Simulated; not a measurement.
# Data sheet: CaTiO$_{3}$ (DFT)

CaTiO$_{3}$:
```xyz
5
Lattice="3.8822 0.0000 0.0000 0.0000 3.8822 0.0000 0.0000 0.0000 3.8822" Properties=species:S:1:pos:R:3 pbc="T T T"
Ca     0.0000     0.0000     0.0000
Ti     1.9411     1.9411     1.9411
O      0.0000     1.9411     1.9411
O      1.9411     1.9411     0.0000
O      1.9411     0.0000     1.9411
```

Space group Pm-3m (No. 221), cubic perovskite; conventional cell a = 3.8822 Å, b = 3.8822 Å, c = 3.8822 Å, α = 90.00°, β = 90.00°, γ = 90.00°.

Method: the unnamed program at the PBE level (PAW). The cell and atoms are relaxed at this level. Other levels are named where they apply.

### Cell and energy

```yaml
volume_per_atom: 11.70 Å³
density: 3.86 g/cm³
Formation energy from the elements (no fitted shifts): -3.06 eV/atom
```

### Electronic structure

```yaml
band_gap: 1.89 eV (indirect)
valence_band_maximum: at R
conduction_band_minimum: at Γ
smallest_direct_gap_on_the_standard_path: 2.35 eV
Electron effective mass, band 1 of 3 at the edge: 5.9 along [100], 0.86 along [110], 0.67 along [111] (mₑ)
Electron effective mass, band 2 of 3 at the edge: 0.39 along [100], 0.62 along [110], 0.52 along [111] (mₑ)
Electron effective mass, band 3 of 3 at the edge: 0.39 along [100], 0.39 along [110], 0.52 along [111] (mₑ)
HSE06 gap on the PBE cell: 3.34 eV
```

### Mechanics

```yaml
Bulk modulus (Birch–Murnaghan fit): 176 GPa
Pressure derivative B′: 4.3
Elastic constants (relaxed ions, GPa): C11 = 332, C12 = 97.9, C44 = 95.8
mechanical_stability: stable (all eigenvalues of C positive)
hill_bulk_and_shear_moduli: 176 and 104 GPa
Young's modulus: 260 GPa
Poisson's ratio: 0.25
debye_temperature_from_the_elastic_constants: 756 K
```

### Dielectric response

```yaml
Electronic dielectric constant ε∞ (DFPT): 6.25
Born charges (a third of the trace): Ca +2.58, Ti +7.27, O -3.28 e
```

### Phonons

```yaml
Highest zone-centre frequency (without LO–TO term): 557 cm^-1
zone_centre_stability: unstable, softest mode 151i cm⁻¹
dynamical_stability_on_the_path: unstable, down to 203i cm⁻¹
```

### Charges

```yaml
bader_charges: Ca +1.61, Ti +2.25, O -1.29 e
```

The cell is a constructed one: a structure type filled with these elements; the Crystallography Open Database files this formula in space group No. 221, but the cells were not matched. Whether it is the stable phase at ambient conditions was not checked. The cell was relaxed with PBE under the symmetry of its start. No spin polarisation was allowed. The references are the lowest solids computed at this level, not always the standard phases (solids in place of the gases).

Potentials: the later of the program's two PAW sets.
